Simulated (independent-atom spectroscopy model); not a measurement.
**X-ray reflectivity of NbN / GaN / SrTiO₃**

Model calculation of the specular X-ray reflectivity by Parratt recursion with Névot-Croce roughness and Henke factors; no beam divergence or background; θ is the grazing angle of incidence, not 2θ. Photon energy 8047.8 eV; layers from the top.

| layer | density (g/cm³) | thickness (nm) | roughness of its top (nm) |
| --- | --- | --- | --- |
| NbN | 8.07 | 33.5 | 0.78 |
| GaN | 5.89 | 6.32 | 0.27 |
| SrTiO₃ | 5.12 | substrate | 0.23 |

| θ (°) | log₁₀ R |
| --- | --- |
| 0.07 | -0.01 |
| 0.09 | -0.01 |
| 0.11 | -0.01 |
| 0.13 | -0.02 |
| 0.15 | -0.02 |
| 0.17 | -0.02 |
| 0.19 | -0.03 |
| 0.21 | -0.03 |
| 0.23 | -0.03 |
| 0.25 | -0.04 |
| 0.27 | -0.05 |
| 0.29 | -0.05 |
| 0.31 | -0.06 |
| 0.33 | -0.07 |
| 0.35 | -0.10 |
| 0.37 | -0.14 |
| 0.39 | -0.27 |
| 0.41 | -0.68 |
| 0.43 | -0.74 |
| 0.45 | -0.95 |
| 0.47 | -1.32 |
| 0.49 | -1.31 |
| 0.51 | -1.26 |
| 0.53 | -1.44 |
| 0.55 | -1.80 |
| 0.57 | -1.91 |
| 0.59 | -1.72 |
| 0.61 | -1.70 |
| 0.63 | -1.92 |
| 0.65 | -2.34 |
| 0.67 | -2.40 |
| 0.69 | -2.13 |
| 0.71 | -2.05 |
| 0.73 | -2.22 |
| 0.75 | -2.62 |
| 0.77 | -2.93 |
| 0.79 | -2.61 |
| 0.81 | -2.42 |
| 0.83 | -2.47 |
| 0.85 | -2.73 |

The reflectivity stays below one half from 0.41° on. Away from its ends the grid shows 4 minima deeper than 0.02 in log₁₀ R, and log₁₀ R is -2.7 at 0.85°.
